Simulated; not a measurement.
Input file of a DFT run on PaIr with the program:

```yaml
crystal:
  lattice:
    - [2.9789899092, 0.0, 0.0]
    - [0.0, 2.9789899092, 0.0]
    - [0.0, 0.0, 4.1639465033]
  atoms:
    - { symbol: Pa, position: [0.0, 0.0, 0.0], spin: 0.05 }
    - { symbol: Ir, position: [0.5, 0.5, 0.5] }
basis:
  ecutwfc: 420
  ecutrho_ratio: 4
kpoints:
  mp_grid: { grid: [10, 10, 8] }
hamiltonian:
  xc: pbesol
scf:
  occupations: { method: gaussian, width: 0.05 }
output:
  forces: true
  stress: true
  eigenvalues: true
  populations: true
magnetization:
  spin_polarized: true
relax:
  f_tol: 0.01
  max_steps: 40
  cell: { stress_tol: 0.1, fix: [volume] }
```

Launched as:
```sh
dft run input.yaml --threads 4 --pin off --max-ram 4096MiB --backend cpu --events-out ev --progress --plain --runs-dir out
```

The start was a prototype's sites filled with these elements, not a measured cell.

Output, machine lines left out:

```
band count auto-derived: 25 (N_el = 30.0; filled up to band 15; 20 by the electrons, moments and atoms)
Pseudopotentials: kind: paw
Pseudopotential: Pa, paw, valence charge 13, recommended cutoff 420 eV (normal), Pa.paw
Pseudopotential: Ir, paw, valence charge 17, recommended cutoff 420 eV (normal), Ir.paw
Crystal: 2 atoms, lattice volume = 36.952 Å³
Basis set: ecut = 420 eV, 697 PW (Γ), exchange–correlation on 40×40×60 points (8 copies of the dense FFT grid, shifted against one another)
Bands: 25, of which v1, the nominal top of the filled ones, is band 15 counted from 1 (14 counted from 0)
Symmetry: 16 space group operations
Space group: P4/mmm (ITA 123), of the structure as read, at distance tolerance 3.3e-5 Å
Magnetic group: BNS 123.339 (UNI 999), of the structure as read, at distance tolerance 3.3e-5 Å
k-points: 105 of 800
Initial density: superposition of atomic densities (chi_scale 0.1, normalization cell)
Starting moments: Σ|m| = 0.05 μB on 1 of 2 sites
Initial wavefunctions: pseudopotential atomic-orbital guess
Functional: x = pbesol(κ = 0.804, μ = 0.12346), c = pbesol(β = 0.046)
```

SCF trace (energy estimate counted from the last row; the run made several SCF loops, for ionic steps, more bands or searches for a lower state, numbered loop.iteration):
| iteration | ΔE (eV) | density residual (eV) |
| --- | --- | --- |
| 1.1 | -0.735 | 1.53e0 |
| 1.2 | -0.352 | 7.84e-1 |
| 1.3 | 0.073 | 1.95e-2 |
| 1.4 | 0.057 | 9.12e-3 |
| 1.5 | 0.016 | 8.33e-3 |
| 1.6 | 6.5e-04 | 4.72e-5 |
| 1.7 | 6.4e-04 | 1.22e-5 |
| 1.8 | 6.4e-04 | 3.62e-6 |
| 1.9 | 6.3e-04 | 2.89e-7 |
| 1.10 | 6.3e-04 | 4.14e-9 |
| 1.11 | 6.3e-04 | 4.70e-8 |
| 1.12 | 6.3e-04 | 2.74e-9 |
| 2.1 | 2.8e-03 | 4.62e-4 |
| … | … | … |
| 4.2 | 0.000 | 1.95e-9 |
| 4.3 | 0.000 | 1.02e-10 |
| 4.4 | 0.000 | 5.78e-12 |
| 4.5 | 0.000 | 1.13e-11 |

```
SCF converged after 5 iterations
Magnetization:  0.0000 μB (15.0000 up, 15.0000 down)
Absolute magnetization: 0.0000 μB (∫|ρ↑−ρ↓|, with the PAW one-centre terms)
Per-site moments (μB) at R_I (Å): [(0.00000, 1.22284), (0.00000, 1.22284)]
Free energy (F): -25267.041178 eV
E sigma→0 (E₀):  -25267.039662 eV
Entropy (-TS):   -0.003033 eV (-1.517 meV/atom)
Fermi energy:    23.149369 eV
--- Per-component energies (eV) ---
  E_band       = -17.238636
  E_kinetic    = 878.884239
  E_local      = -1596.933775  (includes V_loc(G=0)·N_el)
  E_nonlocal   = 268.849217
  E_hartree    = 626.233065
  E_xc         = -503.668346
  E_vxc        = -482.675002  (∫ρ·V_xc dr)
  E_paw        = -21370.002311  (= ΣΔE_a)
  E_vpaw       = -337.829531  (= ΣTr[D̂ρ^β])
  E_aug_tail   = 0.000062  (compensation charges beyond the density's cutoff)
  E_ewald      = -3570.823343
  E_core_change = 0.423047  (= ΣΔE_core)
  E_smearing   = -0.003033  (= −TS)
--- Forces (eV/Å), atoms counted from 1 ---
  atom   1  Pa     0.00000000     0.00000000     0.00000000
  atom   2  Ir     0.00000000     0.00000000     0.00000000
--- Stress (GPa, compression-positive) ---
        3.974750       0.000000       0.000000
        0.000000       3.974750       0.000000
        0.000000       0.000000       4.023466
  P = ⅓ Tr σ = 3.9910 GPa (39.910 kbar)
--- Relaxed structure (3 steps of the walk, 2 accepted, 1 SCFs on fresh bases) ---
  F+E_penalty+E_count = -25267.04117847 eV   max|allowed force component| = 3.057e-30 eV/Å   (the final SCF, on the basis selected at the relaxed cell)
  cell:  # Å, volume = 36.9524 Å³
    - [2.97332, 0.00000, 0.0]
    - [0.00000, 2.97332, 0.0]
    - [0.0, 0.0, 4.17984]
  atoms:
    - { symbol: Pa, position: [0.00000, 0.00000, 0.0] }
    - { symbol: Ir, position: [0.5, 0.5, 0.5] }
--- Löwdin populations: 2 sites ---
  site symbol       q [e]    m [muB]
     0     Pa     13.6150     0.0000
     1     Ir     16.2820     0.0000
```

In short (PBEsol): energy lowered by 0.3 meV/atom, pressure 4.0 GPa, gap on the mesh zero (metallic), no spin moment left.

It took about 110 core-seconds on a shared host.

Scalar-relativistic only: spin–orbit splittings of the heavy atoms' levels are missing. The starting moments died out; a magnetic state reached from other starts isn't excluded.
